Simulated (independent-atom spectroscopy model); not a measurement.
Line intensities are computed for a thin foil, without absorption or detector efficiency. Only a fixed set of main lines is modelled (Kα, Kβ; from Sc Lℓ, Lη, Lα, Lβ1-4,6,15, Lγ1-3; from Gd Mα and Mβ, which are rough), and Siegbahn partners within 80 eV are merged at their weighted mean. Lines under 0.5 % are left out. Conditions: 200 keV beam, spectrum up to 10 keV.

Problem. Every element of the compound shows at least one peak. Which elements are present, and in what ratio?

```csv
energy (keV),relative intensity
0.884,5.6
0.907,2.0
1.012,100.0
1.035,38.9
1.107,5.2
4.453,3.8
4.929,1.2
5.031,96.5
5.489,42.6
5.497,6.4
5.593,9.7
5.660,0.87
5.851,15.8
6.327,7.2
6.610,3.8
8.631,93.6
9.572,12.8
```

In this model the signal per atom, relative to the largest, is 1.00 for the peak at 1.012, 0.965 for the peak at 5.031.

Solution. PrZn. Assignments: 0.884 Zn Lℓ, 0.907 Zn Lη, 1.012 Zn Lα1,2, 1.035 Zn Lβ1, 1.107 Zn Lβ3,4, 4.453 Pr Lℓ, 4.929 Pr Lη, 5.031 Pr Lα1,2, 5.489 Pr Lβ1, 5.497 Pr Lβ4, 5.593 Pr Lβ3, 5.660 Pr Lβ6, 5.851 Pr Lβ2,15, 6.327 Pr Lγ1, 6.610 Pr Lγ2,3, 8.631 Zn Kα1,2, 9.572 Zn Kβ1,3. Intensity over signal per atom gives Zn 100.0/1.00 ≈ 100, Pr 96.5/0.965 ≈ 100, in the ratio 1 : 1.
